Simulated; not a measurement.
A starting guess for KMgF3:

```xyz
5
Lattice="3.9897 0.0000 0.0000 0.0000 3.9897 0.0000 0.0000 0.0000 3.9897" Properties=species:S:1:pos:R:3 pbc="T T T"
K      1.9949     1.9949     1.9949
Mg     0.0000     0.0000     0.0000
F      1.9949     0.0000     0.0000
F      0.0000     1.9949     0.0000
F      0.0000     0.0000     1.9949
```

Q: What pressure does DFT-PBE with PAW potentials find here?

A: 3.5 GPa.

Q: Cell and atoms are relaxed under the start's symmetry. What changes?

A: The volume grows by 4.9 % and the energy changes by -7 meV/atom; space group Pm-3m. Structure at the end of this first relaxation, on a coarse k-mesh:
```xyz
5
Lattice="4.0542 0.0000 0.0000 0.0000 4.0542 0.0000 0.0000 0.0000 4.0542" Properties=species:S:1:pos:R:3 pbc="T T T"
K      2.0271     2.0271     2.0271
Mg     0.0000     0.0000     0.0000
F      2.0271     0.0000     0.0000
F      0.0000     2.0271     0.0000
F      0.0000     0.0000     2.0271
```

The PBE relaxation kept the symmetry of its start.

Potentials: the later of the program's two PAW sets.
